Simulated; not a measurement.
MgSe:
```
MgSe
1.0
    4.22287     0.00000     0.00000
   -2.11143     3.65711     0.00000
    0.00000     0.00000     6.81467
Mg Se
2 2
Direct
  0.66667   0.33333   0.49813
  0.33333   0.66667   0.99813
  0.66667   0.33333   0.87687
  0.33333   0.66667   0.37687
```

Relaxed with r²SCAN. Special points in fractions of this cell's reciprocal vectors: Γ (0.000, 0.000, 0.000); M (0.500, 0.000, 0.000); K (0.333, 0.333, 0.000); A (0.000, 0.000, 0.500); L (0.500, 0.000, 0.500); H (0.333, 0.333, 0.500).

Task: List the band energies nearest the valence-band maximum at these points for r²SCAN with spin–orbit coupling (plane waves, PAW).

Result: In eV from the valence-band maximum; about four levels below and three above (degenerate sets whole), none deeper than 8.9 eV; points with the same levels are listed once.

```json
[
 {"k": "Γ", "below": "-0.05 -0.05 0.00 0.00", "above": "3.25 3.25 4.51 4.51"},
 {"k": "M", "below": "-1.07 -1.07 -0.52 -0.52", "above": "4.62 4.62 5.12 5.12"},
 {"k": "K", "below": "-1.51 -1.43 -1.38 -1.38", "above": "4.72 4.72 7.21 7.21"},
 {"k": "A", "below": "-0.28 -0.28 -0.28 -0.28", "above": "4.75 4.75 4.75 4.75"},
 {"k": "L", "below": "-0.86 -0.86 -0.86 -0.86", "above": "4.50 4.50 4.50 4.50"},
 {"k": "H", "below": "-0.69 -0.69 -0.63 -0.63", "above": "5.57 5.57 5.58 5.58"}
]
```

Space group P6_3mc (wurtzite). The workflow started from a Materials Project entry (that database holds measured and hypothetical structures alike); the Crystallography Open Database copy checked does not list it. COD files the formula under space group No. 225. Its standing as an ambient phase is unchecked. Symmetry was held in the r²SCAN relaxation; its stability against distortions is not shown here.

Potentials: the earlier of the program's two PAW sets.
